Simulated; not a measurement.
**Is this Sn2PbO2 stable against decomposition?**

All numbers below come from DFT PBE, scalar-relativistic, plane waves, PAW. All cells share a 420 eV cutoff and Γ-centred k meshes spaced at most about 0.3 Å⁻¹ (about 0.25 or finer for metals, 2π included). No spin polarisation.

Formation energies are uncorrected and refer to the elements' standard structures at the same level (O₂ as a molecule). The references include grey tin.

These are static total energies at zero pressure. No dispersion correction is applied, so the spacing and binding between layers, chains or molecules are poorly described (Sn2PbO2 P-3m1, SnO P4/nmm). Spin–orbit coupling, which can matter for Pb, is left out.

The competitors are the elements and 15 reference phases of this chemical system (from databases or known types, among them Pb2O, Pb2O3, Pb3O4, PbO, PbO2, Sn2O, Sn3O, Sn3O4), relaxed at the same level; other known phases may be missing.

The candidate was reached from: Tb2SO2 type (P-3m1).

```xyz
5
Lattice="3.7291 0.0000 0.0000 -1.8646 3.2295 0.0000 0.0000 0.0000 8.9101" Properties=species:S:1:pos:R:3 pbc="T T T"
Sn    1.8646    1.0765    5.9340
Sn    0.0000    2.1530    2.9761
Pb    0.0000    0.0000    0.0000
O     1.8646    1.0765    3.7098
O     0.0000    2.1530    5.2003
```

Problem. Where does it stand against these competitors?

Solution. Not stable. Its formation energy is -0.765 eV/atom. The lowest competing mixture at this composition is this:

```csv
phase,space group,source,share of atoms,ΔE_f (eV/atom)
Pb,-,element,0.2000,-0.0066
SnO,P4/nmm (No. 129),COD,0.8000,-1.261
```

The lowest database cell of Pb (-0.0066) lies slightly below the reference, hence the non-zero entry.

The mixture lies at -1.010 eV/atom, and the candidate lies 0.24 eV/atom above it (0.25 eV/atom from unrounded values). The candidate matches no cell in the subsets of the Crystallography Open Database and the Materials Project at hand. A phase this far over the hull is unlikely to be made.
